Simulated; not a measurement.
The relaxation started from an entry of Materials Project.

A relaxed structure of La(SbPd)2. All values below come from r2SCAN (plane waves to 500 eV, PAW, scalar-relativistic).

```
CELL_PARAMETERS angstrom
      4.68315     0.00000     0.00000
      0.00000     4.68315     0.00000
      0.00000     0.00000    10.47582
ATOMIC_POSITIONS crystal
  La 0.00000 0.50000 0.24129
  La 0.50000 0.00000 0.75871
  Sb 0.00000 0.00000 0.50000
  Sb 0.50000 0.50000 0.50000
  Sb 0.00000 0.50000 0.87278
  Sb 0.50000 0.00000 0.12722
  Pd 0.00000 0.00000 0.00000
  Pd 0.50000 0.50000 0.00000
  Pd 0.00000 0.50000 0.62397
  Pd 0.50000 0.00000 0.37603
```

Determine the symmetry and give the standard cell with its independent sites.

Space group P4/nmm, origin choice 1 (No. 129); a = b = 4.683 Å, c = 10.476 Å, α = β = γ = 90.00°

```tsv
atom	site	symmetry	x	y	z
La	2c	4mm	0.0000	0.5000	0.2413
Sb	2b	-4m2	0.5000	0.5000	0.5000
Sb	2c	4mm	0.5000	0.0000	0.1272
Pd	2a	-4m2	0.0000	0.0000	0.0000
Pd	2c	4mm	0.5000	0.0000	0.3760
```

Give the shortest distances between elements (the closest pairs, up to four, under 3.6 Å).

Pd–Sb 2.61 Å; Sb–Sb 3.31 Å; Pd–Pd 3.31 Å; La–Pd 3.45 Å.

The volume per atom comes out as 22.98 Å³, the band gap is no gap (metallic) and the density of states at the Fermi level is about 0.37 states/eV/atom (0.05 eV Fermi–Dirac broadening, 10×10×5 k-mesh).

No spin polarisation in the result.

The run could not lose the symmetry of its start.
